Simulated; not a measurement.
YAl3N4 and its competing phases

Computed with an electronic-structure code, DFT PBE, scalar-relativistic, plane waves, PAW. All cells share a 420 eV cutoff and Γ-centred k meshes spaced at most about 0.3 Å⁻¹ (2π included). No spin polarisation.

Energies over the elements count from the elements' standard structures at the same level (N₂ as a molecule), with no fitted energy shifts.

Temperature and zero-point effects are left out.

The competitors are the elements and 7 reference phases of this chemical system (from databases or known types: AlN, Y2Al, Y3Al2, YAl, YAl2, YAl3, YN), relaxed at the same level; other known phases may be missing.

The candidate was reached from: Y and Al ordered on rock salt sites.

```yaml
crystal:
  lattice:
    - [3.15522, 0.00000, 0.00000]
    - [0.00000, 3.15522, 0.00000]
    - [0.00000, 0.00000, 8.44106]
  atoms:
    - { symbol: Y, position: [0.00000, 0.00000, 0.50000] }
    - { symbol: Al, position: [0.00000, 0.00000, 0.00000] }
    - { symbol: Al, position: [0.50000, 0.50000, 0.22923] }
    - { symbol: Al, position: [0.50000, 0.50000, 0.77077] }
    - { symbol: N, position: [0.00000, 0.00000, 0.22559] }
    - { symbol: N, position: [0.50000, 0.50000, 0.50000] }
    - { symbol: N, position: [0.00000, 0.00000, 0.77441] }
    - { symbol: N, position: [0.50000, 0.50000, 0.00000] }
```

Problem. Into what would it decompose?

Solution. Its formation energy is -1.021 eV/atom. The lowest competing mixture at this composition is this:

```
phase       space group             source  share of atoms  ΔE_f (eV/atom)
  AlN  P6_3mc (No. 186)  Materials Project          0.7500          -1.368
   YN   Fm-3m (No. 225)      textbook type          0.2500          -1.699
```

The mixture lies at -1.451 eV/atom, and the candidate lies 0.43 eV/atom above it. The candidate matches no cell in the subsets of the Crystallography Open Database and the Materials Project at hand. The margin is far too high for a likely synthesis.
